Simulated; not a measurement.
SnC (zinc blende, F-43m) under volume change, plane-wave PAW PBEsol, scaled uniformly.

```json
[
 {"V (Å³/atom)": "14.512", "E − E(relaxed) (meV/atom)": "64.8", "P (GPa)": "15.80", "gap on the k-mesh (eV)": "1.18"},
 {"V (Å³/atom)": "14.990", "E − E(relaxed) (meV/atom)": "27.1", "P (GPa)": "9.63", "gap on the k-mesh (eV)": "1.11"},
 {"V (Å³/atom)": "15.468", "E − E(relaxed) (meV/atom)": "6.4", "P (GPa)": "4.41", "gap on the k-mesh (eV)": "0.94"},
 {"V (Å³/atom)": "15.947", "E − E(relaxed) (meV/atom)": "0.0", "P (GPa)": "0.00", "gap on the k-mesh (eV)": "0.78"},
 {"V (Å³/atom)": "16.425", "E − E(relaxed) (meV/atom)": "5.8", "P (GPa)": "-3.73", "gap on the k-mesh (eV)": "0.61"},
 {"V (Å³/atom)": "16.904", "E − E(relaxed) (meV/atom)": "21.7", "P (GPa)": "-6.86", "gap on the k-mesh (eV)": "0.45"},
 {"V (Å³/atom)": "17.382", "E − E(relaxed) (meV/atom)": "46.2", "P (GPa)": "-9.50", "gap on the k-mesh (eV)": "0.28"}
]
```

Question: What does a third-order Birch–Murnaghan fit give for V₀, B₀ and B′?

Answer: V₀ = 15.95 Å³/atom, B₀ = 135 GPa, B′ = 4.6.

Question: Roughly how does the gap respond to pressure, taking one straight line of gap against ln V through all seven volumes and the bulk modulus B₀?

Answer: dE_g/d ln V ≈ -5.2 eV, so dE_g/dP = −(dE_g/d ln V)/B₀ ≈ 39 meV/GPa (for the gap sampled on this mesh). This is an average over the range: the gap changes more slowly at the most compressed volumes and somewhat faster around equilibrium.

The start of the workflow was typed in or built on a structure type; neither database checked (COD, Materials Project) lists it. Whether it is the stable phase at ambient conditions was not checked. Symmetry was held in the PBEsol relaxation; its stability against distortions is not shown here. Its formation energy is positive at this level, so the cell may be metastable or incomplete. Scalar-relativistic: spin–orbit coupling is off unless named, which matters more the heavier the elements.

Potentials: the later of the program's two PAW sets.
